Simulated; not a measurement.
Input:

Input:
```yaml
crystal:
  lattice:
    - [4.7195775243, 0.0, 0.0]
    - [0.0, 3.3350517237, 0.0]
    - [0.0, 0.0, 4.7191388239]
  atoms:
    - { symbol: Mo, position: [0.25, 0.0, 0.7505294926] }
    - { symbol: Mo, position: [0.75, 0.0, 0.2494705074] }
    - { symbol: Te, position: [0.25, 0.5, 0.2500060565] }
    - { symbol: Te, position: [0.75, 0.5, 0.7499939435] }
kpoints:
  mp_grid: { grid: [9, 12, 9] }
basis: { xc_grid: 2 }
hamiltonian:
  xc: pbe
  pseudopotentials: { paw: { folder: ./paw }, kind: paw }
scf:
  occupations: { method: gaussian, width: 0.05 }
relax:
  f_tol: 0.01
  max_steps: 60
  cell: { stress_tol: 0.015 }
output: { eigenvalues: true }
```

Output (shortened):

```
Pseudopotential: Mo, paw, valence charge 14
Pseudopotential: Te, paw, valence charge 16
Functional definition: PBE
Crystal: 4 atoms, lattice volume = 74.279 Å³
Basis set: ecut = 420 eV, 1459 PW (Γ), exchange–correlation on 64×48×64 points (8 copies of the dense FFT grid, shifted against one another)
Bands: 36, of which v1, the nominal top of the filled ones, is band 30 counted from 1 (29 counted from 0)
Symmetry: 8 space group operations
Space group: Pmma (ITA 51), of the structure as read, at distance tolerance 4.2e-5 Å
k-points: 175 of 972
SCF 1 converged in 7 iterations: F = -23870.816635 eV  dr2 = 3.97e-8
relax step   1: F+E_penalty+E_count = -23870.81663550 eV  Δ(F+E_penalty+E_count) = +0.000e0 eV  max|allowed force component| = 6.676e-3 eV/Å  Δτ_max = 0.0000 Å  P = -0.170 GPa  Ω = 74.279 Å³  (7 SCF iters, dr2 threshold 1.00e-7 eV, accepted)
Crystal: 4 atoms, lattice volume = 73.985 Å³
SCF 2 converged in 6 iterations: F = -23870.816449 eV  dr2 = 1.18e-10
relax step   2: F+E_penalty+E_count = -23870.81644918 eV  Δ(F+E_penalty+E_count) = +1.863e-4 eV  max|allowed force component| = 2.127e-3 eV/Å  Δτ_max = 0.0019 Å  P = +0.444 GPa  Ω = 73.985 Å³  energy of the carried Pulay correction = +7.930e-5 eV  (6 SCF …
Crystal: 4 atoms, lattice volume = 74.191 Å³
SCF 3 converged in 7 iterations: F = -23870.816717 eV  dr2 = 1.40e-12
relax step   3: F+E_penalty+E_count = -23870.81671687 eV  Δ(F+E_penalty+E_count) = -8.137e-5 eV  max|allowed force component| = 5.382e-3 eV/Å  Δτ_max = 0.0013 Å  P = +0.013 GPa  Ω = 74.191 Å³  energy of the carried Pulay correction = +2.387e-5 eV  (7 SCF iters, accepted)
Crystal: 4 atoms, lattice volume = 74.197 Å³
SCF 4 converged in 6 iterations: F = -23870.816722 eV  dr2 = 1.41e-11
relax step   4: F+E_penalty+E_count = -23870.81672202 eV  Δ(F+E_penalty+E_count) = -5.152e-6 eV  max|allowed force component| = 1.351e-4 eV/Å  Δτ_max = 0.0012 Å  P =  0.000 GPa  Ω = 74.197 Å³  energy of the carried Pulay correction = +2.217e-5 eV  (6 SCF …
Crystal: 4 atoms, lattice volume = 74.197 Å³
SCF 5 converged in 9 iterations: F = -23870.816699 eV  dr2 = 6.52e-16
relax step   5: F+E_penalty+E_count = -23870.81669939 eV  Δ(F+E_penalty+E_count) = +2.263e-5 eV  max|allowed force component| = 1.347e-4 eV/Å  Δτ_max = 0.0000 Å  P = +0.000 GPa  Ω = 74.197 Å³  stress off target by 8.42e-4 GPa  SCF on the basis re-selected at …
SCF converged after 9 iterations
Stability not checked: this state was not tested for a lower state beside it, because too few of the mixer's solves of this state at the end of the SCF gave a …
Free energy (F): -23870.816699 eV
Harris-Foulkes:  -23870.816699 eV  (|F-HF|=1.46e-11)
Internal energy: -23870.811533 eV  (E = F + TS)
E sigma→0 (E₀):  -23870.814116 eV
Entropy (-TS):   -0.005167 eV (-1.292 meV/atom)
Fermi energy:    18.647469 eV
--- Per-component energies (eV) ---
  E_band       = -416.353935
  E_kinetic    = 1194.046641
  E_local      = -3801.697987  (includes V_loc(G=0)·N_el)
  E_nonlocal   = 434.254057
  E_hartree    = 1759.000469
  E_xc         = -598.335333
  E_vxc        = -645.104421  (∫ρ·V_xc dr)
  E_paw        = -15769.917653  (= ΣΔE_a)
  E_vpaw       = -1115.853438  (= ΣTr[D̂ρ^β])
  E_aug_tail   = 0.000273  (compensation charges beyond the density's cutoff)
  E_ewald      = -7088.162000
  E_smearing   = -0.005167  (= −TS)
  E_closure    =  0.000000  (closes the sum)
  Σ components = -23870.816699   (vs F -23870.816699, Δ=0.00e0)
--- Forces (eV/Å), atoms counted from 1 ---
  atom   1  Mo     0.00000000     0.00000000    -0.00013466
  atom   2  Mo     0.00000000     0.00000000     0.00013466
  atom   3  Te     0.00000000     0.00000000     0.00004152
  atom   4  Te     0.00000000     0.00000000    -0.00004152
  max |Σ_I F_I| component: 0.0 eV/Å
--- Stress (GPa, compression-positive) ---
        0.000842       0.000000       0.000000
        0.000000      -0.000316       0.000000
        0.000000       0.000000      -0.000216
  P = ⅓ Tr σ = 0.0001 GPa (0.001 kbar)
--- Band table (eV; the first three rows and the last of 175) ---
  k-point 0: bands = ["-42.2735", "-42.2536", "-19.2024", "-19.2011", "-19.1822", "-19.1802", "-19.1703", "-19.1703", "-19.1614", "-19.1604", "-19.1604", "-19.1425", "-16.4615", "-16.4615", "-16.3322", "-16.3239", "-16.3239", "-16.3030", "3.8796", "6.5247", …
  k-point 1: bands = ["-42.2729", "-42.2542", "-19.2007", "-19.2005", "-19.1822", "-19.1808", "-19.1706", "-19.1700", "-19.1627", "-19.1612", "-19.1607", "-19.1444", "-16.4573", "-16.4572", "-16.3304", "-16.3280", "-16.3280", "-16.3030", "3.9594", "6.4676", …
  k-point 2: bands = ["-42.2711", "-42.2559", "-19.1987", "-19.1957", "-19.1830", "-19.1816", "-19.1711", "-19.1692", "-19.1660", "-19.1635", "-19.1615", "-19.1499", "-16.4451", "-16.4449", "-16.3397", "-16.3397", "-16.3256", "-16.3033", "4.1919", "6.2814", …
  k-point 174: bands = ["-42.2539", "-42.2533", "-19.1817", "-19.1815", "-19.1811", "-19.1800", "-19.1723", "-19.1713", "-19.1711", "-19.1707", "-19.1424", "-19.1414", "-16.4709", "-16.4687", "-16.4600", "-16.4564", "-16.2983", "-16.2947", "6.4979", "6.5630", …
--- Relaxed structure (4 steps of the walk, 3 accepted, 1 SCFs on fresh bases) ---
  F+E_penalty+E_count = -23870.81669939 eV   max|allowed force component| = 1.347e-4 eV/Å   (the final SCF, on the basis selected at the relaxed cell)
  cell:  # Å, volume = 74.1970 Å³
    - [4.717085040893906, 0.0, 0.0]
    - [0.0, 3.3345449537644085, 0.0]
    - [0.0, 0.0, 4.7171105657764665]
  atoms:
    - { symbol: Mo, position: [0.25, 0.0, 0.7500114480729191] }
    - { symbol: Mo, position: [0.7500000000000001, 0.0, 0.24998855192708092] }
    - { symbol: Te, position: [0.25, 0.5000000000000001, 0.25000137493585783] }
    - { symbol: Te, position: [0.7500000000000001, 0.5000000000000001, 0.7499986250641422] }
```

Cost: around 90 core-seconds (rough) on shared cores.

The start is a slightly distorted CsCl-type cell, read as Pmma; the relaxed cell is Pm-3m (CsCl type) within a small tolerance. The start of the workflow was typed in or built on a structure type; neither database checked (COD, Materials Project) lists it. Its standing as an ambient phase is unchecked. The cell was relaxed with PBE under the symmetry of its start; its stability against distortions is not shown here. The run is not spin-polarised. Its formation energy is positive at this level, so this hypothetical cell is unstable against the elements. Spin–orbit coupling is left out wherever it is not named.

Potentials: the earlier of the program's two PAW sets.

The program is a plane-wave DFT code.
